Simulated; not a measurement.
Values for one crystal, relaxed and computed with PBEsol in a plane-wave PAW code; other levels are named.

| Property | Value |
|---|---|
| Volume per atom | 12.02 Å³ |
| Band gap | 2.87 eV (direct) |
| Bulk modulus (Birch–Murnaghan fit) | 155 GPa |
| Static dielectric constant ε0 (ions relaxed, cell fixed) | 11.0 (xx), 8.85 (yy), 8.65 (zz) |
| Elastic constants (relaxed ions, GPa) | C11 = 270, C22 = 218, C33 = 236, C12 = 112, C13 = 128, C23 = 134, C44 = 87.3, C55 = 72.7, C66 = 49.7, C15 = 6.4, C25 = 27.1, C35 = 10.4, C46 = 0.3 |
| Zone-centre stability | no imaginary mode at Γ |
| Gap with spin–orbit coupling | 2.87 eV |

**Question.** Pick the material that matches.
A. AlInSb2, R3m (Al on 3a, In on 3a, Sb on 3a, Sb on 3a)
B. CrCuO2, C2/m (Cu on 2a, Cr on 2d, O on 4i)
C. In2Si2O7, C2/m (Pearson symbol mS22)
D. BaTiO3, P6_3/mmc (Pearson symbol hP30)

**Answer.** C, In2Si2O7, C2/m (Pearson symbol mS22)

The first step of the workflow began from a Materials Project structure, measured or hypothetical; the Crystallography Open Database files this formula in space group No. 12, but the cells were not matched. Its standing as an ambient phase is unchecked. The cell was relaxed with PBEsol under the symmetry of its start. Scalar-relativistic: spin–orbit coupling is off unless named, which matters more the heavier the elements.

Potentials: the later of the program's two PAW sets.
